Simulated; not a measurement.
**FeRu and its competing phases**

Method: DFT PBE, scalar-relativistic, plane waves, PAW. Settings: cutoff 420 eV, Γ-centred meshes spaced at most about 0.3 Å⁻¹, and about 0.25 Å⁻¹ or finer for metals (2π included), Gaussian smearing. Spin is collinear.

Energies over the elements count from the elements' standard structures at the same level, with no fitted energy shifts.

Temperature and zero-point effects are left out. Another magnetic order may lie lower.

The only competitors are the elements: no database compound of this system was among the rivals.

The candidate was reached from: random cell.

```xyz
2
Lattice="0.0000 2.4484 2.4484 2.4484 0.0000 2.4484 2.4484 2.4484 0.0000" Properties=species:S:1:pos:R:3 pbc="T T T"
Fe    0.0000    0.0000    0.0000
Ru    2.4484    2.4484    2.4484
```

Q: Is it stable, and against what?

A: Not stable. Its formation energy is 0.987 eV/atom. The lowest competing mixture at this composition is this:

| phase | space group | source | share of atoms | ΔE_f (eV/atom) |
| --- | --- | --- | --- | --- |
| Fe | - | element | 0.5000 | -0.0002 |
| Ru | - | element | 0.5000 | 0.000 |

The lowest database cell of Fe (-0.0002) lies slightly below the reference, hence the non-zero entry.

The mixture lies at 0.000 eV/atom, and the candidate lies 0.99 eV/atom above it. The candidate matches no cell in the subsets of the Crystallography Open Database and the Materials Project at hand. The margin is far too high for a likely synthesis. It has the rock salt type. It carries parallel moments up to 2.5 μB.
